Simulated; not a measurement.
A decomposition energy, worked out: GaCu4

Method: DFT PBE, scalar-relativistic, plane waves, PAW. Settings: cutoff 420 eV, Γ-centred meshes spaced at most about 0.3 Å⁻¹, and about 0.25 Å⁻¹ or finer for metals (2π included), Gaussian smearing. No spin polarisation.

The zero of energy is the elements' standard structures at the same level; no fitted shifts are applied.

All energies are static (0 K, no zero-point motion).

A trial structure of GaCu4 (reached from: Hg4Pt type (Im-3m); relaxed: space group Im-3m (No. 229), a = 5.447 Å) has a formation energy of 0.423 eV/atom. At its composition the lowest mixture among the elements and 3 reference phases computed alike (others may be missing) consists of these:

```tsv
phase	source	ΔE_f (eV/atom)
Cu (solid)	element	0.000
GaCu3 (P6_3/mmc)	Materials Project	-0.096
```

Question: Write the balanced decomposition and find its energy per atom, per formula unit and per mole of formula units.

Answer: Balancing Ga and Cu gives GaCu4 → Cu + GaCu3. The left side holds 5 atoms, and the products take 1/5 (Cu) and 4/5 (GaCu3) of them. The mixture therefore lies at 1/5 × (0.000) + 4/5 × (-0.096) = -0.077 eV/atom. The reaction energy is -0.077 − (0.423) = -0.500 eV/atom. Times 5 atoms that is -2.500 eV per GaCu4, and times 96.485 it is -241 kJ per mole of GaCu4. Decomposition is downhill, so the trial structure is unstable against this mixture.
